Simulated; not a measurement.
K₂O (anti-fluorite, Fm-3m) at seven volumes, plane-wave PAW PBE, scaled uniformly. One row is withheld.

```
V (Å³/atom)  P (GPa)  gap on the k-mesh (eV)
-----------  -------  ----------------------
20.616          3.14                    2.07
21.295          1.91                    1.95
21.975             ?                       ?
22.655          0.00                    1.74
23.334         -0.75                    1.64
24.014         -1.38                    1.55
24.694         -1.92                    1.46
```

Q: Fit the shown pressures and predict the withheld one.

A: P = (3/2)B₀(x^(7/2) − x^(5/2))[1 + (3/4)(B′ − 4)(x − 1)] with x = (V₀/V)^(2/3). Least squares on the six rows gives V₀ = 22.652 Å³/atom, B₀ = 27.0 GPa, B′ = 4.48. At V = 21.975, x = 1.0204 and P = 0.88 GPa. The run itself gave 0.88 GPa.

Q: Do the same for the gap.

A: A parabola in y = ln(V/V₀) gives E_g = 1.74 + (-3.4)y + (2)y² eV; at y = -0.0303 that is 1.84 eV. The run gave 1.84 eV.

The cell was relaxed with PBE under the symmetry of its start; phonons on a q-mesh show no instability.

Potentials: the later of the program's two PAW sets.
